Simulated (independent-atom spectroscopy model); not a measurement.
Zr₂Ir: photoelectron survey

Material: Zr₂Ir, density 10.16 g/cm³ (from a DFT-relaxed cell). Simulated without chemical shifts from Dirac-Slater cross sections, dipole angular factors and TPP-2M paths; analyser transmission is flat. The TPP-2M gap parameter is set to 0, which shortens the paths if the solid is an insulator. Listed are full shells bound by more than 14 eV, with kinetic energy above 150 eV and area above 1 % of the strongest (a doublet is listed only if both partners pass the cuts on binding and kinetic energy, and then whole if its stronger partner passes 1 %); Auger lines and the 2s levels of N, O and F are left out, and shallow levels are bands in real solids.

Conditions: photon energy 1486.7 eV, 54.7° between source and analyser.

| binding energy (eV) | assignment | relative intensity |
| --- | --- | --- |
| 27.1 | Zr 4p3/2 | 14.7 |
| 28.5 | Zr 4p1/2 | 7.6 |
| 48.0 | Ir 5p3/2 | 10.5 |
| 50.6 | Zr 4s | 7.8 |
| 60.8 | Ir 4f7/2 | 81.0 |
| 63.0 | Ir 5p1/2 | 4.5 |
| 63.8 | Ir 4f5/2 | 63.6 |
| 95.2 | Ir 5s | 4.6 |
| 178.8 | Zr 3d5/2 | 81.0 |
| 181.1 | Zr 3d3/2 | 55.7 |
| 296.3 | Ir 4d5/2 | 100.0 |
| 311.9 | Ir 4d3/2 | 68.1 |
| 329.8 | Zr 3p3/2 | 92.6 |
| 343.5 | Zr 3p1/2 | 47.1 |
| 430.3 | Zr 3s | 35.9 |
| 495.8 | Ir 4p3/2 | 45.4 |
| 577.8 | Ir 4p1/2 | 16.2 |
| 691.1 | Ir 4s | 13.1 |

Task: How do the shares of the listed intensity compare with the atomic fractions?

Result: Ir: 54.3 % of the intensity, 33.3 % of the atoms; Zr: 45.7 % of the intensity, 66.7 % of the atoms. Subshell cross sections and mean free paths differ from peak to peak.
